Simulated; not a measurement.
# A decomposition energy, worked out: FeI4

Theory: DFT PBE, scalar-relativistic, plane waves, PAW. Settings: cutoff 420 eV, Γ-centred meshes spaced at most about 0.3 Å⁻¹, and about 0.25 Å⁻¹ or finer for metals (2π included), Gaussian smearing. Spin is collinear.

The zero of energy is the elements' standard structures at the same level; no fitted shifts are applied.

Temperature and zero-point effects are left out. Weakly bound directions are ill-defined at this level, which has no dispersion term (FeI2 P-3m1). These runs have no spin–orbit coupling, which can matter for I. No Hubbard U is applied to the 3d shell of Fe. The reference form of I is held partly by dispersion forces, which this level lacks. The magnetic state reached may not be the lowest.

A trial structure of FeI4 (reached from: MnGa4 type (Im-3m); relaxed: space group Im-3m (No. 229), a = 7.134 Å) has a formation energy of 0.432 eV/atom. At its composition the lowest mixture among the elements and 1 reference phase computed alike (others may be missing) consists of these:

```
       phase             source  ΔE_f (eV/atom)
  I2 (solid)            element           0.000
FeI2 (P-3m1)  Materials Project          -0.094
```

Q: Write the balanced decomposition and find its energy per atom, per formula unit and per mole of formula units.

A: Balancing Fe and I gives FeI4 → I2 + FeI2. The left side holds 5 atoms, and the products take 2/5 (I2) and 3/5 (FeI2) of them. The mixture therefore lies at 2/5 × (0.000) + 3/5 × (-0.094) = -0.056 eV/atom. The reaction energy is -0.056 − (0.432) = -0.488 eV/atom. Times 5 atoms that is -2.440 eV per FeI4, and times 96.485 it is -235 kJ per mole of FeI4. Decomposition is downhill, so the trial structure is unstable against this mixture.
